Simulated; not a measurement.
benzene on the (100) surface of InP, space group Fm-3m (No. 225) (top face towards +c; held atoms: 1, 2, 3, 4, 5, 6, 7, 8), one molecule per 59.8 Å². Starting structure (upright, lowest atom H over a hollow P-P site; the molecule's atoms stand last):

```
CELL_PARAMETERS angstrom
7.73375 0.00000 0.00000
0.00000 7.73375 0.00000
0.00000 0.00000 28.39478
ATOMIC_POSITIONS crystal
In 0.25000 0.25000 0.28174
In 0.25000 0.75000 0.28174
In 0.75000 0.25000 0.28174
In 0.75000 0.75000 0.28174
P 0.50000 0.50000 0.28174
P 0.50000 0.00000 0.28174
P 0.00000 0.50000 0.28174
P 0.00000 0.00000 0.28174
In 0.50000 0.50000 0.37902
In 0.50000 0.00000 0.37902
In 0.00000 0.50000 0.37902
In 0.00000 0.00000 0.37902
P 0.75000 0.75000 0.37754
P 0.75000 0.25000 0.37754
P 0.25000 0.75000 0.37754
P 0.25000 0.25000 0.37754
In 0.75000 0.75000 0.47257
In 0.75000 0.25000 0.47257
In 0.25000 0.75000 0.47257
In 0.25000 0.25000 0.47257
P 0.00000 0.00000 0.47669
P 0.00000 0.50000 0.47669
P 0.50000 0.00000 0.47669
P 0.50000 0.50000 0.47669
C 0.57467 0.44132 0.64259
C 0.52212 0.30667 0.67221
C 0.46159 0.15158 0.65293
C 0.45361 0.13115 0.60402
C 0.50617 0.26580 0.57440
C 0.56670 0.42089 0.59368
H 0.62150 0.56129 0.65750
H 0.52828 0.32247 0.71005
H 0.42092 0.04741 0.67585
H 0.40678 0.01118 0.58911
H 0.50000 0.25000 0.53656
H 0.60736 0.52506 0.57076
```

These are results of DFT PBE+D3(BJ), scalar-relativistic, plane waves, PAW, not measurements. Plane waves to 420 eV, a k mesh through Γ of 3×3×1 on the computed 36-atom cell and Gaussian smearing (0.10 eV); no spin polarisation. A dipole correction removes the field between periodic images along c.

E_ads is per molecule, from the clean relaxed slab and the free relaxed molecule; negative means bound; no zero-point or thermal terms, forces under 0.04 eV/Å, and the free molecule is spin-polarised where open-shell. Heights count from the highest slab atom.

(1) How strongly does it adsorb?

(2) Does the molecule survive, and how close does it come to the surface?

(3) How do the dipole along +c and the top face's work function change?

Each end is the local minimum that its start leads to.

## Answers

(1) -0.29 eV.

(2) It stays whole. Its lowest atom lies 2.25 Å over the highest slab atom; shortest contacts H–P 2.98 Å.

(3) The dipole changes by +0.033 e·Å a cell, the work function by -0.10 eV.

The reference crystal is the rock-salt form of InP, which isn't its usual structure.

Wall-clock times, where recorded: PBE+D3(BJ) cell relaxation (2 atoms), 4.3 s; PBE+D3(BJ) single point (3 runs, 12 to 36 atoms), 7 to 51 s each; PBE+D3(BJ) relaxation (4 runs, 12 to 36 atoms), 20 s to 22 min each. They ran on 4 threads of Arm Neoverse V1 or Arm Neoverse V2. Launch command of the longest: `dft run input.yaml --threads 4 --pin off --max-ram 10240MiB --backend cpu --events-out ev --progress --plain --runs-dir out`. Each time covers all that its run computed. The hosts were shared with other jobs. The program was a development build.
